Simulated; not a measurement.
MgS (rock salt, Fm-3m) at seven volumes, the unnamed program at the PBE level (PAW), shape and atoms relaxed at each. One row is withheld.

```json
[
 {"V (Å³/atom)": "16.271", "P (GPa)": "8.45", "gap on the k-mesh (eV)": "2.95"},
 {"V (Å³/atom)": "16.807", "P (GPa)": "5.19", "gap on the k-mesh (eV)": "2.89"},
 {"V (Å³/atom)": "17.343", "P (GPa)": "?", "gap on the k-mesh (eV)": "?"},
 {"V (Å³/atom)": "17.880", "P (GPa)": "0.00", "gap on the k-mesh (eV)": "2.76"},
 {"V (Å³/atom)": "18.416", "P (GPa)": "-2.06", "gap on the k-mesh (eV)": "2.69"},
 {"V (Å³/atom)": "18.953", "P (GPa)": "-3.83", "gap on the k-mesh (eV)": "2.63"},
 {"V (Å³/atom)": "19.489", "P (GPa)": "-5.34", "gap on the k-mesh (eV)": "2.57"}
]
```

Problem. Fit the shown pressures and predict the withheld one.

Solution. P = (3/2)B₀(x^(7/2) − x^(5/2))[1 + (3/4)(B′ − 4)(x − 1)] with x = (V₀/V)^(2/3). Least squares on the six rows gives V₀ = 17.879 Å³/atom, B₀ = 73.9 GPa, B′ = 4.09. At V = 17.343, x = 1.0205 and P = 2.39 GPa. The run itself gave 2.40 GPa.

Problem. Do the same for the gap.

Solution. A parabola in y = ln(V/V₀) gives E_g = 2.76 + (-2.1)y + (-1)y² eV; at y = -0.0304 that is 2.82 eV. The run gave 2.82 eV.

The cell was relaxed with PBE under the symmetry of its start.

Potentials: the later of the program's two PAW sets.
